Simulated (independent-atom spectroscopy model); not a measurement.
# Data sheet for NaTl from an independent-atom model

Density 7.245 g/cm³ (from a cell in the Crystallography Open Database); formula mass 227 g/mol; mass fractions Na 10.1 %, Tl 89.9 %.

**Ion backscattering.** Calculated for a thin film: kinematic factor at the mean atomic weight, Rutherford cross section in the laboratory frame with L'Ecuyer screening, area = atoms × cross section. Energy loss, isotope splitting and nuclear resonances are left out, resolution is ideal, and atoms about as light as the ion give no peak.

Conditions: 0.2 MeV ¹H ions, scattering angle 170°.

```tsv
energy (keV)	assignment	relative intensity	kinematic factor	cross section (b/sr)
168.1	Na	2.0	0.8403	3.94
196.1	Tl	100.0	0.9806	197
```

**Neutron scattering length density.** Calculated from tabulated bound coherent scattering lengths (real part) and cross sections, with absorption scaled as 1/v; nuclear scattering only.

Wavelength 2.36 Å.

* Scattering length density: 2.38 × 10⁻⁶ Å⁻²
* Critical q: 0.0109 Å⁻¹
* Absorption coefficient: 0.0997 cm⁻¹
* Incoherent coefficient: 0.0351 cm⁻¹
* N × coherent cross section (no crystal structure): 0.218 cm⁻¹
* 1/e length, absorption and incoherent: 74.2 mm
* X-ray scattering length density at Cu Kα (rₑNΣf₁, Henke): 47.8 × 10⁻⁶ Å⁻²
